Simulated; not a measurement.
Input:

Ga$_{2}$Pt:
```xyz
3
Lattice="0.0000 3.0038 3.0038 3.0038 0.0000 3.0038 3.0038 3.0038 0.0000" Properties=species:S:1:pos:R:3 pbc="T T T"
Ga     4.5058     4.5058     4.5058
Ga     1.5019     1.5019     1.5019
Pt     0.0000     0.0000     0.0000
```

This is the PBE-relaxed structure.

### Question
All from plane-wave PAW PBE, unless another level is named. Give the formation energy from the elements (no fitted shifts).

### Answer
-0.57 eV/atom.

### Question
Next, the density of states at the Fermi level?

### Answer
0.42 states/eV per atom (mean over ±0.08 eV).

Space group Fm-3m (fluorite or antifluorite type). The workflow started from a Materials Project entry (that database holds measured and hypothetical structures alike); the Crystallography Open Database files this formula in space group No. 225, but the cells were not matched. Its standing as an ambient phase is unchecked. The cell was relaxed with PBE under the symmetry of its start; whether a distortion lowers the energy is not shown. No spin polarisation was allowed. The references are the lowest solids computed at this level, not always the standard phases. Scalar-relativistic: spin–orbit coupling is off unless named, which matters more the heavier the elements.

Potentials: the later of the program's two PAW sets.
